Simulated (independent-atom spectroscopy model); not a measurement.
Electron backscattering and penetration of ErFe₆Sn₄Ge₂

Material: ErFe₆Sn₄Ge₂, density 8.832 g/cm³ (from a DFT-relaxed cell). Monte Carlo simulation with 6000 electron tracks, free-atom Dirac elastic cross sections and the Joy-Luo stopping power; no straggling, secondaries or channelling.

Beam tilt 60° from the normal.

```
beam (keV)  backscatter coefficient  mean exit energy / beam energy  depth holding 99 % of tracks (nm)  median deposition depth (nm)  radius holding 90 % of exits (nm)
        10                     0.54                            0.79                                310                            82                                190
        30                     0.55                            0.81                               1900                           510                               1100
        50                     0.56                            0.81                               4400                          1200                               2600
```

Run: 1.8 s of CPU time on 1 thread of Intel(R) Xeon(R) Processor @ 2.60GHz (shared host), peak memory 0.87 GiB.
